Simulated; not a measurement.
**Sn (beta-Sn type, space group I4_1/amd), scan of one atom of the cell**

Relaxed Sn (beta-Sn type, space group I4_1/amd):

```
CELL_PARAMETERS angstrom
     -2.97355     2.97355     1.60610
      2.97355    -2.97355     1.60610
      2.97355     2.97355    -1.60610
ATOMIC_POSITIONS crystal
  Sn 0.75000 0.25000 0.50000
  Sn 0.00000 0.00000 0.00000
```

In this cell atom 2 (Sn, nearest neighbour Sn at 3.080 Å; its periodic images, the nearest 3.21 Å away along z, move with it) is moved by s towards the nearest neighbour, unit vector (-0.965, 0.000, -0.261); all other atoms and the cell stay fixed.

Method: PBE (plane waves to 420 eV, PAW, scalar-relativistic). k mesh 13×13×13 (Γ-centred), Fermi-Dirac smearing 0.05 eV. E stands for the smeared free energy. Compression counts positive. With partly filled bands, energies and forces of such displacements shift with the k mesh and the smearing. F∥ is the force on the atom along that direction. F⊥ is the part of the force across the line. Sn was relaxed with its symmetry unable to fall. The PAW data are the program's earlier set. ΔE is measured from the undisplaced structure.

```tsv
s (Å)	ΔE (meV/cell)	P (GPa)	|F⊥| (eV/Å)	F∥ (eV/Å)
-0.620	662	7.0	1.862	2.629
-0.496	388	4.3	1.162	1.819
-0.372	204	2.4	0.666	1.182
-0.248	88	1.0	0.333	0.712
-0.124	22	0.2	0.123	0.355
0.000	0	0.0	0.000	0.000
0.124	25	0.2	0.061	-0.415
0.248	108	1.1	0.076	-0.968
0.372	276	2.8	0.068	-1.799
0.496	572	5.3	0.054	-3.055
0.620	1057	9.1	0.021	-4.869
```

Key numbers:

| Quantity | Value |
|---|---|
| Energy at s = 0.620 Å | 1057 meV/cell |
| Force along the line at s = -0.620 Å | 2.63 eV/Å |
| Symmetry of the curve | not even: the positive side lies higher at ±0.620 Å |
| Shape of the curve | a single well with its minimum at or next to zero displacement |
| Force constant k = d²E/ds² at s = 0 (finite differences) | 3.01 eV/Å² |
| Harmonic estimate at the end of the scan | ½ks² = 578 meV/cell against the computed 1057 meV/cell, so the well is stiffer than harmonic there |

(A displaced cell: forces are minus the slopes of the energy, force constants its curvatures, and phonons follow from these.)
